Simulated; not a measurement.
## Calculated with an electronic-structure code: CaHF2, settings compared

The input file (plane waves):

```yaml
crystal:
  lattice:
    - [1.212467, -3.328501, 0.0]
    - [0.0, 1.885075, -2.999248]
    - [3.962536, 3.328501, 0.0]
  atoms:
    - { symbol: Ca, position: [0.0, 0.0, 0.0] }
    - { symbol: H, position: [0.5, 0.5, 0.5] }
    - { symbol: F, position: [0.41, 0.59, 0.23] }
    - { symbol: F, position: [0.59, 0.41, 0.77] }
  symmetry: { tolerance: 0.0003 }
kpoints:
  mp_grid: { grid: [6, 6, 6], shift: [0, 0, 0] }
magnetization:
  spin_polarized: false
scf:
  occupations: { method: fermi_dirac, width: 0.0181 }
hamiltonian:
  pseudopotentials: { kind: paw }
  xc: r2scan
basis:
  ecutwfc: 500
output:
  forces: true
  stress: true
  eigenvalues: true
relax:
  max_steps: 40
  cell: {}
```

Launch command:

```bash
dft run input.yaml --threads 1 --pin off --max-ram 2560MiB --backend cpu --events-out ev --progress --plain --runs-dir out
```

Origin of the cell: a known structure type with other elements, at an estimated volume, so it need not be a known compound.

Output of this run (shortened):

```
Warning: crystal.lattice misses the space group found at crystal.symmetry.tolerance 3.0e-4 in a digit that the deck types, which is why this is a warning: making the lattice exact moves one o […]
Pseudopotentials: kind: paw
Pseudopotential: Ca, paw, valence charge 10, recommended cutoff 500 eV (meta_gga), Ca.paw
Pseudopotential: H, paw, valence charge 1, recommended cutoff 500 eV (meta_gga), H.paw
Pseudopotential: F, paw, valence charge 7, recommended cutoff 500 eV (meta_gga), F.paw
Functional definition: r2SCAN
  exchange = r2scan_x(k0 = k0, k1 = k1, a1 = a1)
  correlation = r2scan_c
Crystal: 4 atoms, lattice volume = 51.662 Å³
Basis set: ecut = 500 eV, 1319 PW (Γ), exchange–correlation on 108×108×160 points (64 copies of the dense FFT grid, shifted against one another)
Bands: 17, of which v1, the nominal top of the filled ones, is band 13 counted from 1 (12 counted from 0)
[… 11 lines left out …]
Initial density: superposition of atomic densities (neutral atoms: chi_scale 0, normalization atom), corrected by the library's trained network
Functional: x = r2scan, c = r2scan; τ floored in thin density (d = 2e-4 eV/Å³)
SCF iter   1: F=—  HF=-3459.321520 eV  Δρ=1.78e-2  dr2=1.94e-1  dr2_τ=9.30e-2
SCF iter   2: F=—  HF=-3459.376897 eV  Δρ=1.10e-2  dr2=3.66e-2  dr2_τ=6.67e-3  defer=2
SCF iter   3: F=—  HF=-3459.371475 eV  Δρ=3.65e-3  dr2=6.56e-3  dr2_τ=3.12e-4  defer=2
SCF iter   4: F=—  HF=-3459.373226 eV  Δρ=7.03e-4  dr2=1.67e-4  dr2_τ=3.28e-5  defer=2
SCF iter   5: F=—  HF=-3459.373292 eV  Δρ=2.58e-4  dr2=1.51e-5  dr2_τ=1.92e-6  defer=2
SCF iter   6: F=—  HF=-3459.373297 eV  Δρ=6.13e-5  dr2=1.36e-6  dr2_τ=1.07e-7  defer=2
SCF iter   7: F=—  HF=-3459.373299 eV  Δρ=2.47e-5  dr2=6.74e-7  dr2_τ=2.02e-8  defer=2
SCF iter   8: F=-3459.373299 eV  HF=-3459.373299 eV  Δρ=7.15e-6  dr2=4.39e-8  dr2_τ=6.97e-10
relax step   1: F+E_penalty+E_count = -3459.373299 eV  Δ(F+E_penalty+E_count) = +0.000e0 eV  max|allowed force component| = 1.207e-1 eV/Å  Δτ_max = 0.0000 Å  P = +6.811 GPa  Ω = 51.662 Å³  (8 […]
relax step   2: F+E_penalty+E_count = -3459.746603 eV  Δ(F+E_penalty+E_count) = -3.733e-1 eV  max|allowed force component| = 3.432e-1 eV/Å  Δτ_max = 0.0424 Å  P = +1.614 GPa  Ω = 54.824 Å³  e […]
relax step   3: F+E_penalty+E_count = -3460.019346 eV  Δ(F+E_penalty+E_count) = -2.727e-1 eV  max|allowed force component| = 4.147e-1 eV/Å  Δτ_max = 0.0141 Å  P = +0.111 GPa  Ω = 55.511 Å³  e […]
relax step   4: F+E_penalty+E_count = -3460.159520 eV  Δ(F+E_penalty+E_count) = -1.402e-1 eV  max|allowed force component| = 6.403e-1 eV/Å  Δτ_max = 0.0233 Å  P = +1.977 GPa  Ω = 55.038 Å³  e […]
relax step   5: F+E_penalty+E_count = -3460.212763 eV  Δ(F+E_penalty+E_count) = -5.324e-2 eV  max|allowed force component| = 6.192e-2 eV/Å  Δτ_max = 0.1038 Å  P = +1.145 GPa  Ω = 54.119 Å³  e […]
[… 2 lines left out …]
relax step   8: F+E_penalty+E_count = -3460.217674 eV  Δ(F+E_penalty+E_count) = -2.433e-5 eV  max|allowed force component| = 4.044e-4 eV/Å  Δτ_max = 0.0004 Å  P = -0.002 GPa  Ω = 55.476 Å³  e […]
relax step   9: F+E_penalty+E_count = -3460.226760 eV  Δ(F+E_penalty+E_count) = -9.086e-3 eV  max|allowed force component| = 2.778e-3 eV/Å  Δτ_max = 0.0000 Å  P = +0.366 GPa  Ω = 55.476 Å³  stress off target by 5.60e-1 GPa […]
relax step  10: F+E_penalty+E_count = -3460.227591 eV  Δ(F+E_penalty+E_count) = -8.309e-4 eV  max|allowed force component| = 2.096e-3 eV/Å  Δτ_max = 0.0031 Å  P = +0.074 GPa  Ω = 55.800 Å³  e […]
relax step  11: F+E_penalty+E_count = -3460.227609 eV  Δ(F+E_penalty+E_count) = -1.766e-5 eV  max|allowed force component| = 1.750e-3 eV/Å  Δτ_max = 0.0014 Å  P = +0.001 GPa  Ω = 55.870 Å³  e […]
relax step  12: F+E_penalty+E_count = -3460.227798 eV  Δ(F+E_penalty+E_count) = -1.892e-4 eV  max|allowed force component| = 1.832e-3 eV/Å  Δτ_max = 0.0000 Å  P = -0.003 GPa  Ω = 55.870 Å³  stress off target by 6.71e-3 GPa […]
SCF 12 converged in 5 iterations: F = -3460.227798 eV  dr2 = 1.56e-11
basis re-selected at this cell: Δ(F+E_penalty+E_count) = -1.892e-4 eV, ΔP = -0.003 GPa vs the last step (what re-selecting the basis moved, of the pressure what is left beyond the Pulay corre […]
SCF converged after 5 iterations
Free energy (F): -3460.227798 eV
Harris-Foulkes:  -3460.227798 eV  (|F-HF|=1.87e-10)
Internal energy: -3460.226419 eV  (E = F + TS)
E sigma→0 (E₀):  -3460.227108 eV
Entropy (-TS):   -0.001379 eV (-0.345 meV/atom)
Fermi energy:    7.545528 eV
--- Per-component energies (eV) ---
  E_band       = -287.423349
  E_kinetic    = 706.824817
  E_local      = -2149.964682  (includes V_loc(G=0)·N_el)
  E_nonlocal   = 209.711826
  E_hartree    = 777.723286
  E_xc         = -303.604709
  E_vxc        = -438.677201  (∫ρ·V_xc dr)
  E_paw        = -1270.165623  (= ΣΔE_a)
  E_vpaw       = -200.468174  (= ΣTr[D̂ρ^β])
  E_aug_tail   = 0.001764  (compensation charges beyond the density's cutoff)
  E_vtau       = 29.701773  (kinetic-family band-sum trace: ∫τ·v_τ [+ j·A + Jᵃ·Aᵃ] dr)
  E_ewald      = -1430.469651
  E_core_change = -0.283448  (= ΣΔE_core)
  E_smearing   = -0.001379  (= −TS)
  Σ components = -3460.227798   (vs F -3460.227798, Δ=0.00e0)
--- Forces (eV/Å), atoms counted from 1 ---
  atom   1  Ca    -0.000000    -0.000000     0.000000
  atom   2  H      0.000000    -0.000000     0.000000
  atom   3  F      0.001832     0.000667     0.000420
  atom   4  F     -0.001832    -0.000667    -0.000420
  max |Σ_I F_I| component: 1.08e-18 eV/Å
--- Stress (GPa, compression-positive) ---
       -0.005746      -0.001892      -0.001189
       -0.001892      -0.001242      -0.000433
       -0.001189      -0.000433      -0.000825
  P = ⅓ Tr σ = -0.0026 GPa (-0.026 kbar)
--- Relaxed structure (10 steps of the walk, 10 accepted, 2 SCFs on fresh bases) ---
  F+E_penalty+E_count = -3460.227798 eV   max|allowed force component| = 1.832e-3 eV/Å   (the final SCF, on the basis selected at the relaxed cell)
  cell:  # Å, volume = 55.8696 Å³
    - [1.385537, -3.803626, 3.909e-6]
    - [-9.397e-13, 2.154162, -3.427370]
    - [3.154408, 3.303214, -0.314522]
  atoms:
    - { symbol: Ca, position: [1.141e-18, 5.422e-19, 9.642e-19] }
    - { symbol: H, position: [0.5, 0.500000, 0.5] }
    - { symbol: F, position: [0.401544, 0.598456, 0.204632] }
    - { symbol: F, position: [0.598456, 0.401544, 0.795368] }
```

The same input was run again with these changes:

1. `accuracy` default → low; `basis.ecutwfc` 500 → "200 eV"; `scf.occupations.method` fermi_dirac → cold; `scf.occupations.width` 0.0181 → 0.2
2. `scf.n_extra_bands` default → 1; `scf.initial_density.chi_scale` default → 0.0
3. `kpoints.mp_grid.grid` [6, 6, 6] → [5, 5, 5]
4. `kpoints.mp_grid.grid` [6, 6, 6] → [9, 9, 9]

```json
{"run": "base", "end": "converged", "SCF iterations": "71", "volume (Å³/atom)": "13.97", "max force component (eV/Å)": "0.002", "gap on mesh (eV)": "–", "moment (μB)": "–", "ΔE(σ→0) (meV/atom)": "0"}
{"run": "1", "end": "relaxation steps ran out", "SCF iterations": "253", "volume (Å³/atom)": "–", "max force component (eV/Å)": "–", "gap on mesh (eV)": "–", "moment (μB)": "–", "ΔE(σ→0) (meV/atom)": "–"}
{"run": "2", "end": "converged", "SCF iterations": "71", "volume (Å³/atom)": "13.97", "max force component (eV/Å)": "0.001", "gap on mesh (eV)": "–", "moment (μB)": "–", "ΔE(σ→0) (meV/atom)": "0.00"}
{"run": "3", "end": "converged", "SCF iterations": "70", "volume (Å³/atom)": "13.97", "max force component (eV/Å)": "0.001", "gap on mesh (eV)": "–", "moment (μB)": "–", "ΔE(σ→0) (meV/atom)": "-3.98"}
{"run": "4", "end": "converged", "SCF iterations": "72", "volume (Å³/atom)": "13.95", "max force component (eV/Å)": "0.003", "gap on mesh (eV)": "–", "moment (μB)": "–", "ΔE(σ→0) (meV/atom)": "-1.14"}
```

Energies are compared only where functional, datasets, charge and starting cell are the same.

Not properties of the system: run 3 (too coarse or loose: `kpoints.mp_grid.grid` = [5, 5, 5]).

Caveats of the base run: no moments, though an odd count or open d shells may carry them; the k mesh is coarse if the cell is a metal; the relaxation held the start's symmetry, so the end may be a saddle point.

Time of the base run: 28 s on 1 thread of Intel(R) Xeon(R) 6975P-C (Granite Rapids), with other jobs on the host, peak memory 0.54 GiB, from the program's own first density.
